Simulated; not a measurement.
A starting guess for C:

```xyz
8
Lattice="-2.4385 3.9040 1.6185 2.4385 -3.9040 1.6185 2.4385 3.9040 -1.6185" Properties=species:S:1:pos:R:3 pbc="T T T"
C      1.2193     5.1368    -0.8093
C      1.2192     2.6712     0.8092
C     -1.2192     2.6712     0.8093
C      1.2192     1.2328     0.8093
C      2.4385     0.5602     1.1778
C      2.4385     3.3438     1.1778
C      0.0000     3.3438     0.4407
C      0.0000     0.5602     0.4407
```

Q: What pressure and largest force component does PBE in a plane-wave PAW code find here?

A: 1.7 GPa and 2.06 eV/Å.

Q: Cell and atoms are relaxed under the start's symmetry. What changes?

A: The volume grows by 2.5 % and the energy changes by -25 meV/atom; space group Imma. Structure at the end of this first relaxation, on a coarse k-mesh:
```xyz
8
Lattice="-2.4449 3.9005 1.6555 2.4449 -3.9005 1.6555 2.4449 3.9005 -1.6555" Properties=species:S:1:pos:R:3 pbc="T T T"
C      1.2225     5.1589    -0.8277
C      1.2225     2.6421     0.8277
C     -1.2225     2.6421     0.8277
C      1.2225     1.2584     0.8277
C      2.4449     0.5674     1.2486
C      2.4449     3.3331     1.2486
C      0.0000     3.3331     0.4069
C      0.0000     0.5674     0.4069
```

The start of the workflow was typed in or built on a structure type; neither database checked (COD, Materials Project) lists it. It is not the phase usual at ambient conditions (space group No. 194, 227). The PBE relaxation kept the symmetry of its start; whether a distortion lowers the energy is not shown.

Potentials: the later of the program's two PAW sets.
